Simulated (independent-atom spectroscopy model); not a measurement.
**CaNiGe: microprobe k-ratios**

Material: CaNiGe, density 4.968 g/cm³ (from a DFT-relaxed cell). Simulated microprobe data: single-scattering Monte Carlo (8000 tracks, Dirac elastic cross sections, Joy-Luo stopping), k-ratios against notional pure-element standards, absorption on the way out, no fluorescence or Coster-Kronig feeding. H to Be give no line.

Beam 15 keV at normal incidence, take-off angle 40°.

| line | mass share (%) | k-ratio | k / mass fraction | escaping fraction | mean depth (nm) |
| --- | --- | --- | --- | --- | --- |
| Ca Kα | 23.4 | 0.241 | 1.03 | 0.91 | 310 |
| Ni Kα | 34.2 | 0.346 | 1.01 | 0.98 | 230 |
| Ge Lα | 42.4 | 0.236 | 0.56 | 0.43 | 360 |

Run: 0.67 s of CPU time on 1 thread of Intel(R) Xeon(R) Processor @ 2.60GHz (shared host), peak memory 0.87 GiB. The time includes the standards where they had not yet been cached.
